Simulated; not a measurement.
YbPb:
```cif
data_PbYb
_chemical_formula_sum 'Pb1 Yb1'
_space_group_name_H-M_alt 'P4/mmm'
_space_group_IT_number 123
_space_group_name_Hall '-P 4 2'
_cell_length_a 3.58120
_cell_length_b 3.58120
_cell_length_c 4.41865
_cell_angle_alpha 90.000
_cell_angle_beta 90.000
_cell_angle_gamma 90.000
loop_
_atom_site_label
_atom_site_type_symbol
_atom_site_symmetry_multiplicity
_atom_site_Wyckoff_symbol
_atom_site_fract_x
_atom_site_fract_y
_atom_site_fract_z
_atom_site_occupancy
Pb1 Pb 1 a 0.00000 0.00000 0.00000 1
Yb1 Yb 1 d 0.50000 0.50000 0.50000 1
```

Relaxed with r²SCAN.

**Question.** Which orbitals make up the states near the Fermi level at the r²SCAN level (PAW)?

**Answer.** Within 0.5 eV of the Fermi level: Yb 4f 94 %. Projections are on Löwdin-orthogonalised atomic valence shells; empty p or d shells of many metals are not among them.

**Question.** Tabulate the density of states.

**Answer.** States/eV per cell of 2 atoms, in 0.25 eV bins, energy from the Fermi level.

```tsv
E (eV)	total	Yb 4f	Yb 5d	Pb 6p
-7.85	0.40	0.00	0.10	0.02
-7.60	0.30	0.00	0.07	0.01
-7.35	0.15	0.00	0.02	0.00
-7.10	0.07	0.00	0.01	0.00
-6.85	0.01	0.00	0.00	0.00
-6.60	0.00	0.00	0.00	0.00
-6.35	0.00	0.00	0.00	0.00
-6.10	0.00	0.00	0.00	0.00
-5.85	0.00	0.00	0.00	0.00
-5.60	0.00	0.00	0.00	0.00
-5.35	0.00	0.00	0.00	0.00
-5.10	0.01	0.00	0.00	0.00
-4.85	0.06	0.00	0.02	0.03
-4.60	0.13	0.00	0.04	0.07
-4.35	0.26	0.00	0.07	0.14
-4.10	0.37	0.00	0.09	0.20
-3.85	0.47	0.00	0.11	0.26
-3.60	0.59	0.00	0.13	0.34
-3.35	0.76	0.01	0.16	0.45
-3.10	1.12	0.01	0.22	0.70
-2.85	1.28	0.02	0.31	0.79
-2.60	1.25	0.02	0.36	0.72
-2.35	1.46	0.03	0.44	0.84
-2.10	1.44	0.04	0.39	0.88
-1.85	1.19	0.06	0.33	0.70
-1.60	1.16	0.08	0.33	0.65
-1.35	1.16	0.14	0.32	0.60
-1.10	1.35	0.28	0.36	0.62
-0.85	1.88	0.72	0.43	0.65
-0.60	5.70	5.09	0.18	0.36
-0.35	48.37	47.53	0.36	0.39
-0.10	1.99	1.16	0.32	0.40
0.15	1.06	0.31	0.29	0.35
0.40	1.06	0.16	0.37	0.40
0.65	1.14	0.09	0.52	0.39
0.90	1.19	0.04	0.68	0.34
1.15	1.34	0.03	0.86	0.31
1.40	1.85	0.02	1.34	0.33
1.65	1.08	0.01	0.66	0.25
1.90	1.78	0.02	1.10	0.41
2.15	1.90	0.02	1.21	0.39
2.40	1.86	0.01	1.12	0.42
2.65	1.18	0.01	0.72	0.28
2.90	1.46	0.01	1.01	0.25
3.15	1.99	0.01	1.34	0.29
3.40	2.09	0.01	1.39	0.24
3.65	2.18	0.01	1.41	0.20
3.90	2.12	0.00	1.37	0.17
4.15	1.70	0.00	1.23	0.11
4.40	1.60	0.00	1.14	0.10
4.65	1.97	0.00	1.38	0.13
```

The workflow started from an entry of the Crystallography Open Database (COD). Whether it is the stable phase at ambient conditions was not checked. The cell was relaxed with r²SCAN under the symmetry of its start; whether a distortion lowers the energy is not shown. The workflow began spin-polarised and lost its moments. The Yb 4f shell is in the valence and nearly full, as in divalent Yb, which has no 4f moment. No Hubbard U is applied. Spin–orbit coupling is left out; it would split the Yb 4f peak in two and so change the 4f share near the Fermi level.

Potentials: the later of the program's two PAW sets.
